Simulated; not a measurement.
Bi2O2S:
```xyz
10
Lattice="3.7942 0.0000 0.0000 0.0000 8.1320 0.0000 0.0000 0.0000 37.0000" Properties=species:S:1:pos:R:3 pbc="T T F"
O      2.8457     7.1017    18.4579
O      2.8457     3.1652    18.4853
O      0.9486     1.0303    18.5421
O      0.9486     4.9668    18.5147
Bi     0.9486     7.6061    20.0437
Bi     0.9486     2.9480    19.5977
Bi     2.8457     0.5260    16.9563
Bi     2.8457     5.1840    17.4023
S      2.8457     0.8958    21.2412
S      0.9486     7.2363    15.7588
```
The layer is periodic in x and y and isolated along z.

Relaxed with r²SCAN+D4. Special points in fractions of this cell's reciprocal vectors: Γ (0.000, 0.000, 0.000); X (0.500, 0.000, 0.000); S (0.500, 0.500, 0.000); Y (0.000, 0.500, 0.000).

Question: List the band energies nearest the valence-band maximum at these points for plane-wave PAW r²SCAN+D4.

Answer: In eV from the valence-band maximum; about four levels below and three above (degenerate sets whole), none deeper than 8.9 eV; points with the same levels are listed once.

```csv
k,below,above
Γ,-0.67 -0.66 -0.11 0.00,2.33 2.70 3.17
X,-0.89 -0.89 -0.43 -0.43,3.33 3.33 3.65 3.65
S,-1.18 -1.18 -0.38 -0.38,3.53 3.53 3.74 3.74
Y,-0.67 -0.66 -0.23 -0.04,3.03 3.06 3.30
```

Space group P2_1/m (Bi2O2Se zipper-type). The layer was typed in or built on a layer type; whether it exists free-standing was not checked. The cell was relaxed with r²SCAN+D4 under the symmetry of its start; whether a distortion lowers the energy is not shown. Spin–orbit coupling is left out wherever it is not named.

Potentials: the later of the program's two PAW sets.
